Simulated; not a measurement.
The following input was run with an electronic-structure code.

```yaml
crystal:
  lattice:
    - [0.0, 3.7908965219, 3.7908965219]
    - [3.7908965219, 0.0, 3.7908965219]
    - [3.7908965219, 3.7908965219, 0.0]
  atoms:
    - { symbol: Na, position: [0.75, 0.75, 0.75] }
    - { symbol: Na, position: [0.5, 0.5, 0.5] }
    - { symbol: Pt, position: [0.125, 0.125, 0.125] }
    - { symbol: Pt, position: [0.625, 0.125, 0.125] }
    - { symbol: Pt, position: [0.125, 0.125, 0.625] }
    - { symbol: Pt, position: [0.125, 0.625, 0.125] }
basis:
  ecutwfc: 500
kpoints:
  mp_grid: { grid: [8, 8, 8] }
hamiltonian:
  xc: r2scan
scf:
  occupations: { method: gaussian, width: 0.1 }
output:
  forces: true
  stress: true
  eigenvalues: true
```

Launched with
```bash
dft run input.yaml --threads 1 --pin off --max-ram 2560MiB --backend cpu --events-out ev --progress --plain --runs-dir out
```

The calculation used DFT r2SCAN, scalar-relativistic, plane waves, PAW.

Abridged output (final results; tables in files aren't shown):

```
SCF 1 converged in 7 iterations: F = -53126.939327 eV  dr2 = 1.14e-8
SCF converged after 7 iterations
Free energy (F): -53126.939327 eV
Harris-Foulkes:  -53126.939327 eV  (|F-HF|=4.32e-9)
Internal energy: -53126.922089 eV  (E = F + TS)
E sigma→0 (E₀):  -53126.930708 eV
Entropy (-TS):   -0.017237 eV (-2.873 meV/atom)
Fermi energy:    13.244735 eV
--- Per-component energies (eV) ---
  E_band       = -1507.928574
  E_kinetic    = 2794.897011
  E_local      = -10833.498199  (includes V_loc(G=0)·N_el)
  E_nonlocal   = 1039.197128
  E_hartree    = 4078.719272
  E_xc         = -1074.721431
  E_vxc        = -1463.410193  (∫ρ·V_xc dr)
  E_paw        = -38455.967184  (= ΣΔE_a)
  E_vpaw       = -1300.164083  (= ΣTr[D̂ρ^β])
  E_aug_tail   = 0.000581  (compensation charges beyond the density's cutoff)
  E_vtau       = 97.618407  (kinetic-family band-sum trace: ∫τ·v_τ [+ j·A + Jᵃ·Aᵃ] dr)
  E_ewald      = -10674.570754
  E_core_change = -0.978512  (= ΣΔE_core)
  E_smearing   = -0.017237  (= −TS)
--- Forces (eV/Å), atoms counted from 1 ---
  atom   1  Na     0.00000000     0.00000000     0.00000000
  atom   2  Na     0.00000000     0.00000000     0.00000000
  atom   3  Pt     0.00000000     0.00000000     0.00000000
  atom   4  Pt     0.00000000     0.00000000     0.00000000
  atom   5  Pt     0.00000000     0.00000000     0.00000000
  atom   6  Pt     0.00000000     0.00000000     0.00000000
--- Stress (GPa, compression-positive) ---
       -3.812138       0.000000       0.000000
        0.000000      -3.812138       0.000000
        0.000000       0.000000      -3.812138
  P = ⅓ Tr σ = -3.8121 GPa (-38.121 kbar)
--- Band table (eV; the first three rows and the last of 29) ---
  k-point 0: bands = ["-86.5692", "-86.5275", "-86.5275", "-86.5275", "-40.8214", "-40.3752", "-40.3752", "-40.3752", "-40.1740", "-40.1673", "-40.1068", "-40.1068", "-39.9929", "-39.9929", "-39.9929", "-39.8959", "-39.8959", "-39.8959", "-10.6192", "-10.6192", "-10.6192", "-10.5844", "-10.5844", "-10.5844", "4.7236", "7.7094", "7.7915", "7.7915", "7.7915", "8.9644", "8.9644", "9.4251", "9.4251", "9.4251", "12.3280", "12.3280", "12.3280", "12.3638", "12.3638", "12.3638", "12.5674", "12.5674", "14.7416", "14.7416", "14.7416", "14.8353", "15.7160", "15.7160", "15.7160", "18.1113", "18.1113", "20.1718", "20.1718", "20.1718"]
  k-point 1: bands = ["-86.5680", "-86.5287", "-86.5275", "-86.5275", "-40.8067", "-40.3793", "-40.3705", "-40.3705", "-40.1742", "-40.1675", "-40.1034", "-40.1034", "-40.0043", "-39.9942", "-39.9942", "-39.9029", "-39.9029", "-39.8959", "-10.6197", "-10.6197", "-10.6189", "-10.5850", "-10.5839", "-10.5839", "4.8677", "7.8201", "7.8300", "7.8866", "7.8866", "9.0201", "9.0201", "9.4157", "9.5100", "9.5100", "12.0256", "12.2258", "12.2258", "12.2954", "12.2954", "12.3548", "12.4882", "12.4882", "14.1132", "14.1132", "14.2331", "14.7415", "15.4879", "16.1944", "16.1944", "18.1039", "18.1039", "20.3052", "20.3052", "20.9648"]
  k-point 2: bands = ["-86.5648", "-86.5319", "-86.5275", "-86.5275", "-40.7678", "-40.3919", "-40.3591", "-40.3591", "-40.1749", "-40.1680", "-40.0932", "-40.0932", "-40.0322", "-39.9992", "-39.9992", "-39.9204", "-39.9204", "-39.8959", "-10.6208", "-10.6208", "-10.6189", "-10.5858", "-10.5827", "-10.5827", "5.2535", "7.9652", "8.1234", "8.1234", "8.1328", "9.1985", "9.1985", "9.4030", "9.7795", "9.7795", "11.2914", "11.7311", "11.7311", "12.1601", "12.1601", "12.3334", "12.4212", "12.4212", "12.6855", "13.1930", "13.1930", "14.7414", "15.5212", "16.6715", "16.6715", "18.1503", "18.1503", "20.7488", "20.7488", "21.6414"]
  k-point 28: bands = ["-86.5484", "-86.5484", "-86.5275", "-86.5275", "-40.5678", "-40.5678", "-40.3080", "-40.3080", "-40.1744", "-40.1744", "-40.0833", "-40.0833", "-40.0385", "-40.0385", "-39.9774", "-39.9774", "-39.9429", "-39.9429", "-10.6274", "-10.6274", "-10.6020", "-10.6020", "-10.5771", "-10.5771", "7.3812", "7.3812", "8.8706", "8.8706", "9.5635", "9.5635", "9.6799", "9.6799", "10.2058", "10.2058", "10.4908", "10.4908", "10.6421", "10.6421", "11.3113", "11.3113", "11.7665", "11.7665", "12.2196", "12.2196", "12.9988", "12.9988", "14.3766", "14.3766", "19.0077", "19.0077", "20.0200", "20.0200", "23.8637", "23.8637"]
```

The run converged.

The run took 18 s on 1 thread of Arm Neoverse V2, with other jobs on the host, peak memory 0.68 GiB.

Spin–orbit coupling is left out, which can shift energies with elements as heavy as these.